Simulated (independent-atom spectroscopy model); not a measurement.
# Na₃Th₆ZnF₂₉: X-ray fluorescence

Material: Na₃Th₆ZnF₂₉, density 5.834 g/cm³ (from a DFT-relaxed cell). Calculated with the Sherman equation for a thick sample under monochromatic light: primary fluorescence only, ideal detector. Only a fixed set of main lines is modelled (Kα, Kβ; from Sc Lℓ, Lη, Lα, Lβ1-4,6,15, Lγ1-3; from Gd Mα and Mβ, which are rough), and Siegbahn partners within 80 eV are merged at their weighted mean. Lines under 1 keV or 0.3 % are left out.

Conditions: 17.479 keV photons, incidence 60°, take-off 40° from the surface.

```tsv
energy (keV)	assignment	relative intensity	depth (μm)
2.996	Th Mα1,2	3.1	1.7
3.147	Th Mβ	1.4	1.9
8.631	Zn Kα1,2	2.9	5.1
9.572	Zn Kβ1,3	0.48	6.1
11.118	Th Lℓ	5.3	7.7
12.809	Th Lα2	11.2	9.5
12.968	Th Lα1	100.0	9.7
14.970	Th Lβ6	2.0	12
15.619	Th Lβ2,15	29.0	12
```

The depth is the 1/e sampling depth of each line in this geometry.

No peak is listed for Na, F: its lines are not excited, lie outside the range or fall under the cut.
